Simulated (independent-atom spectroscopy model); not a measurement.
# Pr₃CoGe₂: ion backscattering

Material: Pr₃CoGe₂, density 6.937 g/cm³ (from a DFT-relaxed cell). Simulated ion backscattering from a thin film (Rutherford cross sections with L'Ecuyer screening, mean atomic weights, no energy loss or resonances); ideal resolution, and atoms about as light as the ion give no peak.

Input settings:

```yaml
task: "rbs"
elements: ["Pr", "Co", "Ge"]
counts: [3, 1, 2]
density: 6.937   # g/cm^3
ion: "He"
ion_energy: 2.3   # MeV
scattering_angle: 150   # deg
```

Conditions: 2.3 MeV ⁴He ions, scattering angle 150°.

```tsv
energy (keV)	assignment	relative intensity	kinematic factor	cross section (b/sr)
1784	Co	7.0	0.7758	0.811
1872	Ge	19.6	0.8139	1.14
2069	Pr	100.0	0.8994	3.87
```
